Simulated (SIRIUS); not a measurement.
Worked example: self-consistent single point of SnSe (Pnma, 8 atoms in the cell; from Materials Project mp-691, changed as shown) in SIRIUS.

All values come from this method and carry its errors: PBE, GBRV PBE ultrasoft pseudopotentials (plane waves; SIRIUS 7.12.0).

The change in words: lattice vector c scaled by 0.98. Reference geometry (Pnma):
```xyz
8
Lattice="11.6645 0.0000 0.0000 0.0000 4.1262 0.0000 0.0000 0.0000 4.7009" Properties=species:S:1:pos:R:3 pbc="T T T"
Sn     7.2179     3.0947     1.7701
Sn     4.4466     1.0316     2.9308
Sn    10.2788     1.0316     4.1206
Sn     1.3856     3.0947     0.5803
Se     1.7328     1.0316     2.3936
Se     9.9317     3.0947     2.3073
Se     4.0995     3.0947     0.0432
Se     7.5650     1.0316     4.6578
```

Reference input (self-consistent single point, DFT, PBE, plane waves, GBRV PBE ultrasoft pseudopotentials): parameters.ngridk = 1 3 3; parameters.xc_functionals = [XC_GGA_X_PBE, XC_GGA_C_PBE]; parameters.gk_cutoff = 6.325 1/bohr; parameters.pw_cutoff = 14.143 1/bohr; parameters.smearing = gaussian; parameters.smearing_width = 0.000367493 Ha; potentials = GBRV PBE ultrasoft pseudopotentials; parameters.electronic_structure_method = pseudopotential; parameters.num_bands = 48; parameters.num_mag_dims = 0; parameters.num_dft_iter = 100; parameters.energy_tol = 1e-07 Ha. This run's input differs from it in these lines:

```diff
@@ -34,3 +34,3 @@
       [0.0, 7.7974824217, 0.0],
-      [0.0, 0.0, 8.8834324365]
+      [0.0, 0.0, 8.7057641657]
     ],
@@ -44,12 +44,12 @@
       "Sn": [
-        [7.2178512034, 3.0946875, 1.7701276605],
-        [4.4466087966, 1.0315625, 2.9307823395],
-        [10.2788387966, 1.0315625, 4.1205826605],
-        [1.3856212034, 3.0946875, 0.5803273395]
+        [7.2178512034, 3.0946875, 1.7347251826],
+        [4.4466087966, 1.0315625, 2.8721668174],
+        [10.2788387966, 1.0315625, 4.0381711826],
+        [1.3856212034, 3.0946875, 0.5687208174]
       ],
       "Se": [
-        [1.732755533, 1.0315625, 2.3936093538],
-        [9.931704467, 3.0946875, 2.3073006462],
-        [4.099474467, 3.0946875, 0.0431543538],
-        [7.564985533, 1.0315625, 4.6577556462]
+        [1.732755533, 1.0315625, 2.3457372686],
+        [9.931704467, 3.0946875, 2.2611547314],
+        [4.099474467, 3.0946875, 0.0422912686],
+        [7.564985533, 1.0315625, 4.5646007314]
       ]
```

Log, with long lists cut:

```
[find] density tolerance         : 1e-06
[find] total energy tolerance    : 1e-07
[find] iter_solver_tol (initial) : 0.01
[find] iter_solver_tol (target)  : 1e-13
[find] num_dft_iter              : 100
Charges and magnetic moments
--------------------------------------------------------------------------------
total charge          : 80.000000
[find] | SCF iteration   0 out of 100|
[diagonalize] iterative solver tolerance (occupied, empty): 0.01 0.01
[diagonalize] average number of iterations: 2.25
[find] Charges and magnetic moments
[find] total charge          : 80.000000
[find] Energy
   [... lines left out ...]

[find] Charges and magnetic moments
[find] total charge          : 80.000000
[find] Energy
[find] smearing (-TS)                 :      -0.00000000
[find] Total energy                   :    -405.78713343 (Ha),    -811.57426686 (Ry)
[find] Free energy (E-TS)             :    -405.78713343 (Ha),    -811.57426686 (Ry)
[find] band gap (eV)                  :       0.74789568
[find] Efermi                         :       0.29266075
[find] iteration : 33, RMS (target) : 8.4603e-07 (1.0000e-06) , energy difference (target) : -6.5597e-11 (1.0000e-07)
[find] bands are converged : true
[find] iterative solver converged : false
[find] converged after 34 SCF iterations!
[find] Charges and magnetic moments
[find] total charge          : 80.000000
[find] Energy
[find] smearing (-TS)                 :      -0.00000000
[find] Total energy                   :    -405.78713343 (Ha),    -811.57426686 (Ry)
[find] Free energy (E-TS)             :    -405.78713343 (Ha),    -811.57426686 (Ry)
[find] band gap (eV)                  :       0.74789568
[find] Efermi                         :       0.29266075
[ground_state] === stress tensor components [kbar] ===
[ground_state] === stress_total ===
[ground_state]   -25.267948   -0.000000    0.000000
[ground_state]    -0.000000  -33.989687    0.000000
[ground_state]     0.000000    0.000000  -17.121088
[ground_state] ==== total Forces in Ha/bohr =====
   [... lines left out ...]
[ground_state] atom:    3, force:      -0.0009158      0.0000000     -0.0035230
[ground_state] atom:    4, force:      -0.0031148     -0.0000000      0.0015263
[ground_state] atom:    5, force:       0.0031148      0.0000000     -0.0015263
[ground_state] atom:    6, force:       0.0031148      0.0000000      0.0015263
[ground_state] atom:    7, force:      -0.0031148     -0.0000000     -0.0015263
```

The run converged in 34 iterations. SIRIUS prints the stress tensor with tension positive. Against the reference run the free energy rises by 3.9 meV/atom, the pressure goes from 1.56 to 2.55 GPa and the largest force goes from 0.148 to 0.187 eV/Å.

The structure comes from a collection of computed structures, made at another level of theory; the collection holds predicted forms beside known ones.

Cost on one core: roughly 110 core-seconds.

The gap that the log prints is read on the run's mesh, which can miss the band edges or a crossing.
